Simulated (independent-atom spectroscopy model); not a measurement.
X-ray fluorescence of NdB₁₂

Material: NdB₁₂, density 4.188 g/cm³ (from a DFT-relaxed cell). Calculated with the Sherman equation for a thick sample under monochromatic light: primary fluorescence only, ideal detector. Only a fixed set of main lines is modelled (Kα, Kβ; from Sc Lℓ, Lη, Lα, Lβ1-4,6,15, Lγ1-3; from Gd Mα and Mβ, which are rough), and Siegbahn partners within 80 eV are merged at their weighted mean. Lines under 1 keV or 0.3 % are left out.

Conditions: 22.163 keV photons, incidence 60°, take-off 40° from the surface.

| energy (keV) | assignment | relative intensity | depth (μm) |
| --- | --- | --- | --- |
| 4.633 | Nd Lℓ | 3.0 | 7.2 |
| 5.146 | Nd Lη | 1.6 | 9.3 |
| 5.228 | Nd Lα1,2 | 100.0 | 9.7 |
| 5.722 | Nd Lβ1 | 74.2 | 12 |
| 5.723 | Nd Lβ4 | 17.0 | 12 |
| 5.829 | Nd Lβ3 | 26.5 | 12 |
| 5.893 | Nd Lβ6 | 1.2 | 13 |
| 6.090 | Nd Lβ2,15 | 23.5 | 14 |
| 6.604 | Nd Lγ1 | 6.9 | 6.6 |
| 6.894 | Nd Lγ2,3 | 4.6 | 5.4 |

The depth is the 1/e sampling depth of each line in this geometry.

No peak is listed for B: its lines are not excited, lie outside the range or fall under the cut.
